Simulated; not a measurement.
YTaN3:
```
YTaN3
1.0
    2.80957     1.62211     4.67846
   -2.80957     1.62211     4.67846
    0.00000    -3.24422     4.67846
Y Ta N
2 2 6
Direct
  0.52337   0.52337   0.52337
  0.02337   0.02337   0.02337
  0.79239   0.79239   0.79239
  0.29239   0.29239   0.29239
  0.96167   0.14004   0.56421
  0.56421   0.96167   0.14004
  0.14004   0.56421   0.96167
  0.06421   0.64004   0.46167
  0.64004   0.46167   0.06421
  0.46167   0.06421   0.64004
```

Relaxed with r²SCAN. Special points in fractions of this cell's reciprocal vectors: Γ (0.000, 0.000, 0.000); T (0.500, 0.500, 0.500); H2 (0.753, 0.247, 0.500); H0 (0.500, -0.247, 0.247); L (0.500, 0.000, 0.000); S0 (0.373, -0.373, 0.000); S2 (0.627, 0.000, 0.373); F (0.500, 0.000, 0.500).

Q: List the band energies nearest the Fermi level at these points for the unnamed program at the r²SCAN with spin–orbit coupling level (PAW).

A: In eV from the Fermi level; about four levels below and three above (degenerate sets whole), none deeper than 8.9 eV; points with the same levels are listed once.

| k | below | above |
|---|---|---|
| Γ | -0.48 -0.48 -0.03 -0.03 | 0.07 0.07 0.19 0.19 |
| T | -0.45 -0.45 -0.45 -0.45 | 4.25 4.25 4.33 4.33 4.33 4.33 |
| H2 | -0.17 -0.17 -0.12 -0.12 | 3.44 3.44 3.61 3.61 |
| L | -0.48 -0.48 -0.46 -0.46 | 0.12 0.12 0.13 0.13 |
| S0 | -0.62 -0.56 -0.20 -0.17 | 0.22 0.28 2.92 |
| F | -0.65 -0.65 -0.26 -0.26 | 0.07 0.07 0.24 0.24 |

Space group R3c. The start of the workflow was typed in or built on a structure type; neither database checked (COD, Materials Project) lists it. Its standing as an ambient phase is unchecked. The r²SCAN relaxation kept the symmetry of its start; whether a distortion lowers the energy is not shown. The run is not spin-polarised.

Potentials: the earlier of the program's two PAW sets. The files were generated under PBE; for other functionals the program regenerates the frozen cores, and for LDA and PBEsol the local potential too.
